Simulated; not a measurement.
**Be2B3: balancing the decomposition**

Computed with an electronic-structure code, DFT PBE, scalar-relativistic, plane waves, PAW. All cells share a 420 eV cutoff and Γ-centred k meshes spaced at most about 0.3 Å⁻¹ (about 0.25 or finer for metals, 2π included). No spin polarisation.

Energies over the elements count from the elements' standard structures at the same level, with no fitted energy shifts.

All energies are static (0 K, no zero-point motion).

A trial structure of Be2B3 (reached from: random cell; relaxed: space group P6/mmm (No. 191), a = 3.408 Å, c = 4.572 Å) has a formation energy of 0.468 eV/atom. It holds B–B nets (shortest 1.70 Å). At its composition the lowest mixture among the elements and 2 reference phases computed alike (others may be missing) consists of these:

```tsv
phase	source	ΔE_f (eV/atom)
B (solid)	element	0.000
Be4B (P4/nmm)	Materials Project	-0.016
```

Question: Write the balanced decomposition and find its energy per atom, per formula unit and per mole of formula units.

Answer: Balancing Be and B gives 2 Be2B3 → 5 B + Be4B. The left side holds 10 atoms, and the products take 5/10 (B) and 5/10 (Be4B) of them. The mixture therefore lies at 5/10 × (0.000) + 5/10 × (-0.016) = -0.008 eV/atom. The reaction energy is -0.008 − (0.468) = -0.476 eV/atom. Times 5 atoms that is -2.380 eV per Be2B3, and times 96.485 it is -230 kJ per mole of Be2B3. Decomposition is downhill, so the trial structure is unstable against this mixture.
